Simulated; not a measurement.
A starting guess for Gd:

```yaml
crystal:
  lattice:
    - [3.64000, 0.00000, 0.00000]
    - [-1.82000, 3.15233, 0.00000]
    - [0.00000, 0.00000, 5.78032]
  atoms:
    - { symbol: Gd, position: [0.33333, 0.66667, 0.75000], spin: 7.0 }
    - { symbol: Gd, position: [0.66667, 0.33333, 0.25000], spin: 7.0 }
```

Problem. What pressure does DFT-PBEsol with PAW potentials find here?

Solution. -1.9 GPa.

Problem. Cell and atoms are relaxed under the start's symmetry. What changes?

Solution. The volume shrinks by 5.6 % and the energy changes by -11 meV/atom; space group P6_3/mmc. Structure at the end of this first relaxation, on a coarse k-mesh:
```yaml
crystal:
  lattice:
    - [3.56469, 0.00000, 0.00000]
    - [-1.78234, 3.08711, 0.00000]
    - [0.00000, 0.00000, 5.69258]
  atoms:
    - { symbol: Gd, position: [0.33333, 0.66667, 0.75000] }
    - { symbol: Gd, position: [0.66667, 0.33333, 0.25000] }
```

The PBEsol relaxation kept the symmetry of its start and is ferromagnetic. Of 5 collinear orders compared afterwards at the relaxed structure on coarse meshes, an antiferromagnetic one came out lowest in energy, which is not a proven ground state. Textbook magnetic order: ferromagnetic. The 4f shell is in the valence, and the state reached may lie above the lowest one. No Hubbard U is applied. Scalar-relativistic: spin–orbit coupling is off unless named, which matters more the heavier the elements.

Potentials: the earlier of the program's two PAW sets. The files were generated under PBE; for other functionals the program regenerates the frozen cores, and for LDA and PBEsol the local potential too.
